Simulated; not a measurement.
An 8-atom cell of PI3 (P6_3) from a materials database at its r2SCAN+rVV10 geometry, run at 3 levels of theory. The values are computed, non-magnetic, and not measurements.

The PBE+SOC input:
```yaml
crystal:
  lattice:
    - [7.0681350806, 0.0, 0.0]
    - [-3.5340675402, 6.1211845372, 0.0]
    - [0.0, 0.0, 7.2887355155]
  atoms:
    - { symbol: P, position: [0.6666666667, 0.3333333333, 0.6445917518] }
    - { symbol: P, position: [0.3333333333, 0.6666666667, 0.1445917518] }
    - { symbol: I, position: [0.339634955, 0.3142767728, 0.5004700794] }
    - { symbol: I, position: [0.660365045, 0.6857232272, 0.0004700794] }
    - { symbol: I, position: [0.3142767728, 0.9746418178, 0.0004700794] }
    - { symbol: I, position: [0.9746418178, 0.660365045, 0.5004700794] }
    - { symbol: I, position: [0.6857232272, 0.0253581822, 0.5004700794] }
    - { symbol: I, position: [0.0253581822, 0.339634955, 0.0004700794] }
kpoints:
  mp_grid: { grid: [6, 6, 4] }
  band_path:
    path:
      - [0.0, 0.0, 0.0]
      - [0.5, 0.0, 0.0]
      - [0.3333333333, 0.3333333333, 0.0]
      - [0.0, 0.0, 0.5]
      - [0.5, 0.0, 0.5]
      - [0.3333333333, 0.3333333333, 0.5]
      - [0.3333333333, 0.3333333333, 0.15]
      - [0.3833333333, 0.2333333333, 0.0]
    npoints: 1
hamiltonian:
  xc: pbe
scf:
  occupations: { method: fixed }
  n_extra_bands: 12
magnetization:
  noncollinear: true
  spin_orbit: true
output:
  forces: true
  stress: true
  eigenvalues: true
```

Main results, then, where recorded, the levels near the gap in eV from the Fermi energy (columns number the bands from 0), one row a point of the path (Γ, M, K, A, L, H, H–K (0.70), M–K (0.70)):
```
Crystal: 8 atoms, lattice volume = 315.350 Å³
Symmetry: 6 space group operations + 6 with time reversal
Magnetic group: BNS 173.130 (UNI 1360)
```
```
Basis set: ecut = 420 eV, 6175 PW (Γ)
k-points: 24 of 144 (time reversal used)
SCF converged after 9 iterations
Free energy (F): -46607.469994 eV
Fermi energy:    4.314394 eV
--- Forces (eV/Å), atoms counted from 1 ---
  atom   1  P       0.00000      0.00000      0.22166
  atom   2  P       0.00000      0.00000      0.22166
  atom   3  I     -0.15992    -0.01566    -0.07389
  atom   4  I       0.15992      0.01566    -0.07389
  atom   5  I     -0.09353      0.13067    -0.07389
  atom   6  I       0.06640      0.14633    -0.07389
  atom   7  I       0.09353    -0.13067    -0.07389
  atom   8  I     -0.06640    -0.14633    -0.07389
--- Stress (GPa, compression-positive) ---
        1.550656       0.000001       0.000000
       -0.000001       1.550656       0.000000
        0.000000       0.000000       1.308822
  P = ⅓ Tr σ = 1.4700 GPa (14.700 kbar)
```

The PBE+SOC gap is indirect, 1.73 eV (K–Γ (0.50 of the way from K) to M–K (0.70 of the way from M)), below the direct gap of 1.74 eV at M–K (0.70 of the way from M). Least and direct gap differ so little that the kind isn't settled.

Question: Another run on the same cell gave
```
Basis set: ecut = 420 eV, 6175 PW (Γ)
k-points: 6 of 18
hybrid outer 1: dexx = +2.458e-2 eV, tail = 1.39e-4 eV
hybrid outer 2: dexx = +2.541e-6 eV, tail = 5.94e-8 eV, Δε = 2.71e-3 eV, ΔF = 4.49e-3 eV/Å
hybrid SCF converged: 2 outer / 12 inner (+3 warm-up)
Free energy (F): -46617.826351 eV
Fermi energy:    3.446714 eV
--- Forces (eV/Å), atoms counted from 1 ---
  atom   1  P       0.00000      0.00000    -0.23723
  atom   2  P       0.00000      0.00000    -0.23723
  atom   3  I       0.26788      0.00299      0.07906
  atom   4  I     -0.26788    -0.00299      0.07906
  atom   5  I       0.13653    -0.23050      0.07906
  atom   6  I     -0.13135    -0.23349      0.07906
  atom   7  I     -0.13653      0.23050      0.07906
  atom   8  I       0.13135      0.23349      0.07906
--- Stress (GPa, compression-positive) ---
        0.122061       0.000000       0.000000
        0.000000       0.122061       0.000000
        0.000000       0.000000       0.832399
  P = ⅓ Tr σ = 0.3588 GPa (3.588 kbar)
```
```tsv
band_51	band_52	band_53	band_54	band_55	band_56	band_57	band_58
-0.454	-0.207	-0.207	-0.193	-0.007	3.047	4.016	4.053
-0.652	-0.383	-0.370	-0.125	0.002	2.866	3.210	3.810
-0.421	-0.337	-0.337	-0.043	-0.043	2.844	2.844	3.385
-0.333	-0.325	-0.325	-0.179	-0.179	3.211	3.211	3.485
-0.823	-0.474	-0.474	-0.149	-0.149	3.169	3.169	3.946
-0.803	-0.454	-0.454	-0.194	-0.194	3.092	3.092	4.076
-0.449	-0.369	-0.359	-0.256	0.074	2.817	2.977	3.456
-0.452	-0.367	-0.344	-0.064	-0.022	2.823	2.943	3.439
```
Which level of theory gave it?

Answer: It is HSE06, judged by the exchange loop and the size of the gap (a near hybrid could fit too), on 3×3×2; the blocks that differ from the first input, but for the band path:
```yaml
kpoints:
  mp_grid: { grid: [3, 3, 2] }
hamiltonian:
  xc: hse06
scf:
  occupations: { method: fixed }
  n_extra_bands: 6
```
(magnetization left out)
The HSE06 gap is direct at H–K (0.70 of the way from H): 2.74 eV. The mean pressure at these positions is +0.4 GPa, compression counted positive. The stress of a hybrid is loosely converged here.

Question: Another run on the same cell gave
```
Basis set: ecut = 420 eV, 6175 PW (Γ)
k-points: 6 of 18
hybrid outer 1: dexx = +4.443e-2 eV, tail = 2.14e-4 eV
hybrid outer 2: dexx = +3.789e-6 eV, tail = 1.15e-7 eV, Δε = 2.96e-3 eV, ΔF = 5.31e-3 eV/Å
hybrid outer 3: dexx = +2.491e-9 eV, tail = 3.69e-9 eV, Δε = 3.71e-5 eV, ΔF = 2.64e-4 eV/Å
hybrid SCF converged: 3 outer / 15 inner (+3 warm-up)
Free energy (F): -46612.840354 eV
Fermi energy:    3.088886 eV
--- Forces (eV/Å), atoms counted from 1 ---
  atom   1  P       0.00000      0.00000    -0.26222
  atom   2  P       0.00000      0.00000    -0.26222
  atom   3  I       0.28934      0.00317      0.08739
  atom   4  I     -0.28934    -0.00317      0.08739
  atom   5  I       0.14742    -0.24899      0.08739
  atom   6  I     -0.14192    -0.25217      0.08739
  atom   7  I     -0.14742      0.24899      0.08739
  atom   8  I       0.14192      0.25217      0.08739
--- Stress (GPa, compression-positive) ---
        0.025017       0.000000       0.000000
        0.000000       0.025017       0.000000
        0.000000       0.000000       0.787172
  P = ⅓ Tr σ = 0.2791 GPa (2.791 kbar)
```
```tsv
band_51	band_52	band_53	band_54	band_55	band_56	band_57	band_58
-0.460	-0.213	-0.213	-0.208	-0.003	3.747	4.743	4.771
-0.670	-0.388	-0.383	-0.133	0.000	3.560	3.925	4.527
-0.436	-0.348	-0.348	-0.047	-0.047	3.542	3.542	4.089
-0.338	-0.330	-0.330	-0.186	-0.186	3.912	3.912	4.194
-0.848	-0.487	-0.487	-0.154	-0.154	3.880	3.880	4.663
-0.825	-0.466	-0.466	-0.203	-0.203	3.797	3.797	4.794
-0.462	-0.381	-0.370	-0.270	0.081	3.508	3.682	4.161
-0.467	-0.379	-0.352	-0.069	-0.025	3.518	3.646	4.145
```
Which level of theory gave it?

Answer: It is PBE0, judged by the exchange loop and the size of the gap (a near hybrid could fit too), on 3×3×2; the blocks that differ from the first input, but for the band path:
```yaml
kpoints:
  mp_grid: { grid: [3, 3, 2] }
hamiltonian:
  xc: pbe0
scf:
  occupations: { method: fixed }
  n_extra_bands: 6
```
(magnetization left out)
The PBE0 gap is direct at H–K (0.70 of the way from H): 3.43 eV. With the atoms held, the mean pressure is +0.3 GPa (compression positive). (The program warns that its thresholds are loose for a hybrid's stress.)

Small level splittings and stresses of the hybrids carry the error of their coarser meshes.

Totals of different functionals, or with and without spin-orbit coupling, can't be compared.

Only the levels marked +SOC include spin-orbit coupling.

Time and hardware: 6 timed runs behind this (inputs of 8 atoms) needed 39 s to 3.1 min of wall time each (median 2.7 min), on 4 threads of Arm Neoverse V1. Of these: PBE band structure, 39 s; r2SCAN+rVV10 relaxation, 2.4 min; HSE06 single point, 2.9 min; PBE0 single point, 3.1 min. Launch command: `dft run input.yaml --threads 4 --pin off --max-ram 5529MiB --backend cpu --events-out ev --progress --plain --runs-dir out`. This isn't a like-for-like benchmark. The hosts were shared, and the program was a development build.
